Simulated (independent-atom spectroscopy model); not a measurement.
# X-ray reflectivity of Si₃N₄ / Hf / Co / MoS₂ / GaN

Model calculation of the specular X-ray reflectivity by Parratt recursion with Névot-Croce roughness and Henke factors; no beam divergence or background; θ is the grazing angle of incidence, not 2θ. Photon energy 8047.8 eV; layers from the top.

| layer | density (g/cm³) | thickness (nm) | roughness of its top (nm) |
| --- | --- | --- | --- |
| Si₃N₄ | 3.13 | 11.5 | 0.13 |
| Hf | 12.87 | 4.27 | 0.17 |
| Co | 8.12 | 18.2 | 0.16 |
| MoS₂ | 4.34 | 11.4 | 0.33 |
| GaN | 6.15 | substrate | 0.45 |

```
θ (°)  log₁₀ R
 0.07     0.00
 0.09     0.00
 0.11    -0.01
 0.13    -0.01
 0.15    -0.01
 0.17    -0.01
 0.19    -0.01
 0.21    -0.02
 0.23    -0.02
 0.25    -0.03
 0.27    -0.04
 0.29    -0.05
 0.31    -0.08
 0.33    -0.14
 0.35    -0.22
 0.37    -0.34
 0.39    -0.46
 0.41    -0.58
 0.43    -0.64
 0.45    -0.64
 0.47    -0.66
 0.49    -0.72
 0.51    -0.82
 0.53    -0.99
 0.55    -1.21
 0.57    -1.35
 0.59    -1.39
 0.61    -1.43
 0.63    -1.52
 0.65    -1.65
 0.67    -1.80
 0.69    -1.95
 0.71    -1.99
 0.73    -1.91
 0.75    -1.81
 0.77    -1.79
 0.79    -1.82
 0.81    -1.89
 0.83    -2.00
 0.85    -2.18
 0.87    -2.45
 0.89    -2.81
 0.91    -3.05
 0.93    -3.01
 0.95    -2.99
 0.97    -3.06
 0.99    -3.11
 1.01    -3.11
 1.03    -3.20
 1.05    -3.49
 1.07    -3.93
 1.09    -3.59
 1.11    -3.20
 1.13    -3.03
 1.15    -2.99
 1.17    -3.00
 1.19    -3.04
 1.21    -3.12
 1.23    -3.24
 1.25    -3.30
```

The reflectivity stays below one half from 0.37° on. Away from its ends the grid shows 3 minima deeper than 0.02 in log₁₀ R, and log₁₀ R is -3.3 at 1.25°.
